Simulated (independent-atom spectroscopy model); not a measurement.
**K₂TlPCO₇: X-ray fluorescence**

Material: K₂TlPCO₇, density 3.597 g/cm³ (from a DFT-relaxed cell). Calculated with the Sherman equation for a thick sample under monochromatic light: primary fluorescence only, ideal detector. Only a fixed set of main lines is modelled (Kα, Kβ; from Sc Lℓ, Lη, Lα, Lβ1-4,6,15, Lγ1-3; from Gd Mα and Mβ, which are rough), and Siegbahn partners within 80 eV are merged at their weighted mean. Lines under 1 keV or 0.3 % are left out.

Conditions: 12 keV photons, incidence 30°, take-off 60° from the surface.

```
energy (keV)  assignment  relative intensity  depth (μm)
       2.010     P Kα1,2                10.0         2.5
       2.136     P Kβ1,3                0.51         2.8
       2.270    Tl Mα1,2                49.3         2.7
       2.362       Tl Mβ                31.1         3.0
       3.313     K Kα1,2               100.0         2.4
       3.590     K Kβ1,3                13.2         2.7
```

The depth is the 1/e sampling depth of each line in this geometry.

No peak is listed for C, O: its lines are not excited, lie outside the range or fall under the cut.
